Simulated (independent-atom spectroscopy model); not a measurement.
X-ray reflectivity of La₂O₃ / GaAs

Simulated: specular X-ray reflectivity by Parratt recursion with Névot-Croce roughness and Henke factors; no beam divergence or background; θ is the grazing angle of incidence, not 2θ. Photon energy 8047.8 eV; layers from the top.

```
layer  density (g/cm³)  thickness (nm)  roughness of its top (nm)
La₂O₃             6.37              44                       0.37
 GaAs             5.32       substrate                       0.56
```

| θ (°) | log₁₀ R |
| --- | --- |
| 0.07 | -0.03 |
| 0.09 | -0.04 |
| 0.11 | -0.04 |
| 0.13 | -0.05 |
| 0.15 | -0.06 |
| 0.17 | -0.07 |
| 0.19 | -0.09 |
| 0.21 | -0.10 |
| 0.23 | -0.12 |
| 0.25 | -0.14 |
| 0.27 | -0.17 |
| 0.29 | -0.21 |
| 0.31 | -0.28 |
| 0.33 | -0.41 |
| 0.35 | -0.62 |
| 0.37 | -0.82 |
| 0.39 | -1.03 |
| 0.41 | -1.15 |
| 0.43 | -1.27 |
| 0.45 | -1.46 |
| 0.47 | -1.54 |
| 0.49 | -1.59 |
| 0.51 | -1.73 |
| 0.53 | -1.88 |
| 0.55 | -1.89 |
| 0.57 | -1.92 |
| 0.59 | -2.06 |
| 0.61 | -2.20 |
| 0.63 | -2.20 |
| 0.65 | -2.20 |
| 0.67 | -2.31 |
| 0.69 | -2.46 |
| 0.71 | -2.49 |
| 0.73 | -2.46 |
| 0.75 | -2.51 |
| 0.77 | -2.66 |
| 0.79 | -2.75 |
| 0.81 | -2.71 |
| 0.83 | -2.70 |
| 0.85 | -2.80 |

The reflectivity stays below one half from 0.33° on. Away from its ends the grid shows 2 minima deeper than 0.02 in log₁₀ R, and log₁₀ R is -2.8 at 0.85°.
